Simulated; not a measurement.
Nb$_{2}$O$_{5}$ in space group C2/c (No. 15; Nb on 8f, O on 8f, O on 4e, O on 8f) under volume change, DFT-r²SCAN with PAW potentials, shape and atoms relaxed at each volume.

| V (Å³/atom) | E − E(relaxed) (meV/atom) | P (GPa) | gap on the k-mesh (eV) |
|---|---|---|---|
| 10.986 | 38.9 | 12.25 | 3.29 |
| 11.348 | 16.4 | 7.62 | 3.24 |
| 11.710 | 3.9 | 3.54 | 3.16 |
| 12.072 | 0.0 | 0.00 | 3.07 |
| 12.434 | 3.6 | -3.13 | 2.98 |
| 12.796 | 13.9 | -5.90 | 2.91 |
| 13.159 | 29.9 | -8.23 | 2.87 |

What does a third-order Birch–Murnaghan fit give for V₀, B₀ and B′?

V₀ = 12.07 Å³/atom, B₀ = 111 GPa, B′ = 3.4.

How does the gap respond to volume on average over the whole range, by a straight-line fit against ln V?

dE_g/d ln V ≈ -2.5 eV (for the gap sampled on this mesh): the gap widens under compression. The slope is steeper than this average near equilibrium and flattens towards both ends of the range.

The workflow started from a Materials Project entry (that database holds measured and hypothetical structures alike); the Crystallography Open Database files this formula in space group No. 15, but the cells were not matched. Its standing as an ambient phase is unchecked. The cell was relaxed with r²SCAN under the symmetry of its start; whether a distortion lowers the energy is not shown. No spin polarisation was allowed. Scalar-relativistic: spin–orbit coupling is off unless named, which matters more the heavier the elements.

Potentials: the later of the program's two PAW sets.
